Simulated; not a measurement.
MgF2:
```xyz
6
Lattice="4.6403 0.0000 0.0000 0.0000 4.6403 0.0000 0.0000 0.0000 3.0549" Properties=species:S:1:pos:R:3 pbc="T T T"
Mg     2.3201     2.3201     1.5275
Mg     0.0000     0.0000     0.0000
F      3.2323     3.2323     0.0000
F      1.4080     1.4080     0.0000
F      3.7281     0.9122     1.5275
F      0.9122     3.7281     1.5275
```

Relaxed with HSE06 in a plane-wave PAW code. Indices refer to the conventional cell of P4_2/mnm, a = b = 4.6403 Å, c = 3.0549 Å, α = β = γ = 90.00°.

Q: Simulate the powder diffraction pattern (neutron, λ = 1.5401 Å; lines above 1 %) up to 2θ = 90°.

A: Simulated powder pattern, neutron, λ = 1.5401 Å (kinematic, ideal powder, no thermal factors, coherent scattering alone; the 30 strongest lines at most, above 1 %, up to 2θ = 90°):

```json
[
 {"2θ (°)": "27.15", "d (Å)": "3.281", "I/Imax (%)": "45", "hkl": "(110)"},
 {"2θ (°)": "35.13", "d (Å)": "2.552", "I/Imax (%)": "3.4", "hkl": "(101)"},
 {"2θ (°)": "38.77", "d (Å)": "2.320", "I/Imax (%)": "6.4", "hkl": "(200)"},
 {"2θ (°)": "40.29", "d (Å)": "2.236", "I/Imax (%)": "100", "hkl": "(111)"},
 {"2θ (°)": "43.56", "d (Å)": "2.075", "I/Imax (%)": "38", "hkl": "(210)"},
 {"2θ (°)": "53.31", "d (Å)": "1.717", "I/Imax (%)": "84", "hkl": "(211)"},
 {"2θ (°)": "55.99", "d (Å)": "1.641", "I/Imax (%)": "43", "hkl": "(220)"},
 {"2θ (°)": "60.55", "d (Å)": "1.527", "I/Imax (%)": "35", "hkl": "(002)"},
 {"2θ (°)": "63.31", "d (Å)": "1.467", "I/Imax (%)": "2.3", "hkl": "(310)"},
 {"2θ (°)": "64.39", "d (Å)": "1.445", "I/Imax (%)": "8.7", "hkl": "(221)"},
 {"2θ (°)": "67.57", "d (Å)": "1.385", "I/Imax (%)": "19", "hkl": "(112)"},
 {"2θ (°)": "67.84", "d (Å)": "1.380", "I/Imax (%)": "95", "hkl": "(301)"},
 {"2θ (°)": "71.21", "d (Å)": "1.323", "I/Imax (%)": "26", "hkl": "(311)"},
 {"2θ (°)": "73.50", "d (Å)": "1.287", "I/Imax (%)": "5.4", "hkl": "(320)"},
 {"2θ (°)": "74.25", "d (Å)": "1.276", "I/Imax (%)": "4.6", "hkl": "(202)"},
 {"2θ (°)": "77.51", "d (Å)": "1.230", "I/Imax (%)": "32", "hkl": "(212)"},
 {"2θ (°)": "80.97", "d (Å)": "1.186", "I/Imax (%)": "3.0", "hkl": "(321)"},
 {"2θ (°)": "83.18", "d (Å)": "1.160", "I/Imax (%)": "10", "hkl": "(400)"},
 {"2θ (°)": "86.35", "d (Å)": "1.125", "I/Imax (%)": "35", "hkl": "(410)"},
 {"2θ (°)": "87.07", "d (Å)": "1.118", "I/Imax (%)": "48", "hkl": "(222)"},
 {"2θ (°)": "89.51", "d (Å)": "1.094", "I/Imax (%)": "28", "hkl": "(330)"}
]
```

The HSE06 relaxation kept the symmetry of its start.

Potentials: the later of the program's two PAW sets.
